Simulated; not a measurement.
Consider the following.

AlN:
Space group P4₂/mnm (No. 136); a = b = 5.2943 Å, c = 3.1090 Å, α = β = γ = 90.00°

```tsv
atom	site	symmetry	x	y	z
Al	4g	m.2m	0.1772	0.1772	0.5000
N	4f	m.2m	0.3153	0.3153	0.0000
```

This is the PBEsol-relaxed structure.

Q: All from DFT-PBEsol with PAW potentials, unless another level is named. Give the electron effective mass.

A: 0.32, 0.32, 0.34 mₑ (principal values).

Q: And the band gap?

A: 3.75 eV (smallest direct gap 3.76 eV).

Q: And the formation energy from the elements (no fitted shifts)?

A: -1.42 eV/atom.

Q: What about the valence-band maximum?

A: on the M–Γ line, 88 % of the way from M.

Q: Give the weight of the valence-edge state by species (Voronoi cells).

A: N 88 %, Al 12 %.

Q: What about the conduction-band minimum?

A: at Γ.

Space group P4_2/mnm. The start of the workflow was typed in or built on a structure type; neither database checked (COD, Materials Project) lists it. It is not the phase usual at ambient conditions (space group No. 186, 216). Symmetry was held in the PBEsol relaxation; phonons on a q-mesh show no instability. The references are the lowest solids computed at this level, not always the standard phases (solids in place of the gases).

Potentials: the later of the program's two PAW sets.
